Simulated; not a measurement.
input.yaml

```yaml
crystal:
  lattice:
    - [5.1847406175, -3.1368685412, 0.1352147104]
    - [5.0830865247, 2.9624349494, 0.2623547296]
    - [-3.1623805103, 0.1642281714, 4.7567525345]
  atoms:
    - { symbol: Rb, position: [0.7472705156, 0.7389007198, 0.2487536211] }
    - { symbol: Rb, position: [0.2719127412, 0.2395039527, 0.7500442978] }
    - { symbol: Pd, position: [-0.0191832568, 0.0215953275, 0.0012020811] }
basis:
  ecutwfc: 420
kpoints:
  mp_grid: { grid: [6, 6, 6] }
hamiltonian:
  xc: pbe
scf:
  occupations: { method: gaussian, width: 0.02 }
output:
  forces: true
  stress: true
  eigenvalues: true
  populations: true
```

Launched with
```bash
dft run input.yaml --threads 1 --pin off --max-ram 1331MiB --backend cpu --events-out ev --progress --plain --runs-dir out
```

Method: DFT PBE, scalar-relativistic, plane waves, PAW.

From the run's log, abridged (iterations and final results):

```
SCF iter   1: F=—  HF=-13507.181265 eV  |F-HF|=—  |Δ(HF+E_count)|=         —  Δρ=3.93e-3  dr2=5.95e-2  ethr=1.77e-3  ⟨swp⟩=6.2  Hψ=12310  notcnv=0
SCF iter   2: F=—  HF=-13507.176882 eV  |F-HF|=—  |Δ(HF+E_count)|=   4.38e-3  Δρ=3.57e-3  dr2=2.01e-2  ethr=1.65e-4  ⟨swp⟩=2.9  Hψ=4609  notcnv=0
SCF iter   3: F=—  HF=-13507.174096 eV  |F-HF|=—  |Δ(HF+E_count)|=   2.79e-3  Δρ=8.18e-4  dr2=3.64e-3  ethr=5.57e-5  ⟨swp⟩=2.0  Hψ=3554  notcnv=0
SCF iter   4: F=—  HF=-13507.174577 eV  |F-HF|=—  |Δ(HF+E_count)|=   4.81e-4  Δρ=2.48e-4  dr2=3.20e-4  ethr=1.01e-5  ⟨swp⟩=2.2  Hψ=3604  notcnv=0
SCF iter   5: F=—  HF=-13507.174974 eV  |F-HF|=—  |Δ(HF+E_count)|=   3.97e-4  Δρ=7.69e-5  dr2=3.28e-5  ethr=8.88e-7  ⟨swp⟩=2.0  Hψ=3561  notcnv=0
SCF iter   6: F=—  HF=-13507.175107 eV  |F-HF|=—  |Δ(HF+E_count)|=   1.33e-4  Δρ=3.19e-5  dr2=3.23e-6  ethr=9.12e-8  ⟨swp⟩=2.0  Hψ=3148  notcnv=0
SCF iter   7: F=—  HF=-13507.175113 eV  |F-HF|=—  |Δ(HF+E_count)|=   5.22e-6  Δρ=7.06e-6  dr2=1.49e-7  ethr=8.97e-9  ⟨swp⟩=2.1  Hψ=3191  notcnv=0
SCF iter   8: F=-13507.175113 eV  HF=-13507.175113 eV  |F-HF|=1.87e-8  |Δ(HF+E_count)|=   4.30e-7  Δρ=2.13e-6  dr2=1.16e-8  ethr=2.78e-10  ⟨swp⟩=7.3  Hψ=12439  notcnv=0
SCF 1 converged in 8 iterations: F = -13507.175113 eV  dr2 = 1.16e-8
SCF converged after 8 iterations
Free energy (F): -13507.175113 eV
Harris-Foulkes:  -13507.175113 eV  (|F-HF|=1.87e-8)
Internal energy: -13507.175113 eV  (E = F + TS)
E sigma→0 (E₀):  -13507.175113 eV
Fermi energy:    4.004933 eV
--- Per-component energies (eV) ---
  E_band       = -576.283076
  E_kinetic    = 902.871258
  E_local      = -5000.497704  (includes V_loc(G=0)·N_el)
  E_nonlocal   = 564.875510
  E_hartree    = 1923.700027
  E_xc         = -428.492739
  E_vxc        = -483.308869  (∫ρ·V_xc dr)
  E_paw        = -8988.505388  (= ΣΔE_a)
  E_vpaw       = -407.627271  (= ΣTr[D̂ρ^β])
  E_aug_tail   = 0.000203  (compensation charges beyond the density's cutoff)
  E_ewald      = -2481.126279
  E_smearing   =  0.000000  (= −TS)
--- Forces (eV/Å), atoms counted from 1 ---
  atom   1  Rb     0.04914026     0.00385086     0.01634783
  atom   2  Rb    -0.04957493     0.08755807    -0.01258763
  atom   3  Pd     0.00043042    -0.09142212    -0.00376961
--- Stress (GPa, compression-positive) ---
       -0.812704       0.223702      -0.415445
        0.223702      -0.566797      -0.289653
       -0.415445      -0.289653      -0.670912
  P = ⅓ Tr σ = -0.6835 GPa (-6.835 kbar)
--- Band table (eV; the first three rows and the last of 112) ---
  k-point 0: bands = ["-78.3486", "-44.1361", "-44.1263", "-44.1145", "-23.9578", "-23.9151", "-8.2308", "-8.1180", "-8.0794", "-7.9573", "-7.9516", "-7.9145", "1.9175", "3.0813", "3.1447", "3.1719", "3.1834", "3.1934", "6.0219", "6.0390", "6.4448", "7.6528"]
  k-point 1: bands = ["-78.3486", "-44.1361", "-44.1263", "-44.1145", "-23.9549", "-23.9179", "-8.2124", "-8.1109", "-8.0738", "-7.9679", "-7.9644", "-7.9375", "2.1327", "3.0951", "3.1424", "3.1600", "3.1766", "3.1901", "5.6839", "6.1841", "6.4077", "7.6955"]
  k-point 2: bands = ["-78.3486", "-44.1361", "-44.1263", "-44.1145", "-23.9469", "-23.9256", "-8.1614", "-8.0915", "-8.0599", "-8.0119", "-7.9931", "-7.9791", "2.6714", "3.1149", "3.1430", "3.1545", "3.1709", "3.1953", "4.9596", "6.5242", "6.6601", "7.7299"]
  k-point 111: bands = ["-78.3486", "-44.1361", "-44.1263", "-44.1145", "-23.9388", "-23.9333", "-8.1013", "-8.0795", "-8.0694", "-8.0497", "-8.0189", "-8.0014", "2.9691", "3.1326", "3.1464", "3.1603", "3.2006", "3.4056", "4.6051", "6.5203", "6.7818", "7.8055"]
--- Löwdin populations: 3 sites ---
  site symbol q [e]
     0     Rb      8.6776
     1     Rb      8.6787
     2     Pd     17.8570
  spilling = 0.021852 (of n_electrons = 36.000000)
```

Self-consistency was reached.

Run time: the PBE single point behind this (3 atoms in its input) took 63 s of wall time on one thread (processor not recorded). The program was a development build.
